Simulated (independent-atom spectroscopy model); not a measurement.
**X-ray reflectivity of ZnO / LiF / Al₂O₃**

Calculated: specular X-ray reflectivity by Parratt recursion with Névot-Croce roughness and Henke factors; no beam divergence or background; θ is the grazing angle of incidence, not 2θ. Photon energy 8047.8 eV; layers from the top.

```tsv
layer	density (g/cm³)	thickness (nm)	roughness of its top (nm)
ZnO	5.4	19.1	0.53
LiF	2.51	9.33	0.71
Al₂O₃	3.95	substrate	0.4
```

(θ (°), log₁₀ R): (0.080, 0.00), (0.110, -0.01), (0.140, -0.01), (0.170, -0.01), (0.200, -0.01), (0.230, -0.02), (0.260, -0.03), (0.290, -0.06), (0.320, -0.13), (0.350, -0.42), (0.380, -1.83), (0.410, -1.32), (0.440, -1.18), (0.470, -1.43), (0.500, -1.78), (0.530, -1.98), (0.560, -2.26), (0.590, -2.66), (0.620, -2.34), (0.650, -2.05), (0.680, -2.04), (0.710, -2.31), (0.740, -3.05), (0.770, -3.64), (0.800, -2.75), (0.830, -2.56), (0.860, -2.66), (0.890, -2.99), (0.920, -3.36), (0.950, -3.38), (0.980, -3.39), (1.010, -3.60), (1.040, -3.67), (1.070, -3.38), (1.100, -3.21), (1.130, -3.27), (1.160, -3.62), (1.190, -4.63), (1.220, -4.23), (1.250, -3.67), (1.280, -3.55), (1.310, -3.71), (1.340, -4.11), (1.370, -4.49), (1.400, -4.29), (1.430, -4.21), (1.460, -4.40), (1.490, -4.66), (1.520, -4.43), (1.550, -4.18), (1.580, -4.18), (1.610, -4.46), (1.640, -5.27), (1.670, -5.26), (1.700, -4.58), (1.730, -4.42), (1.760, -4.55), (1.790, -4.97), (1.820, -5.52), (1.850, -5.14)

The reflectivity stays below one half from 0.35° on. Away from its ends the grid shows 9 minima deeper than 0.02 in log₁₀ R, and log₁₀ R is -5.1 at 1.85°.
